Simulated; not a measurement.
InO in space group P6_3/mmc (No. 194; In on 4f, O on 4f) at seven volumes, LDA (plane waves, PAW), shape and atoms relaxed at each. One row is withheld.

| V (Å³/atom) | P (GPa) |
|---|---|
| 14.445 | 12.41 |
| 14.921 | 7.57 |
| 15.397 | 3.48 |
| 15.873 | 0.00 |
| 16.349 | -2.88 |
| 16.826 | ? |
| 17.302 | -7.32 |

Question: Fit the shown pressures and predict the withheld one.

Answer: Third-order Birch–Murnaghan: P = (3/2)B₀(x^(7/2) − x^(5/2))[1 + (3/4)(B′ − 4)(x − 1)] with x = (V₀/V)^(2/3). Least squares on the six rows gives V₀ = 15.876 Å³/atom, B₀ = 104.8 GPa, B′ = 4.80. At V = 16.826, x = 0.9620 and P = -5.30 GPa. The run itself gave -5.32 GPa.

The cell is a constructed one: a structure type filled with these elements; neither database checked (COD, Materials Project) lists it. Its standing as an ambient phase is unchecked. Symmetry was held in the LDA relaxation; its stability against distortions is not shown here.

Potentials: the earlier of the program's two PAW sets. The files were generated under PBE; for other functionals the program regenerates the frozen cores, and for LDA and PBEsol the local potential too.
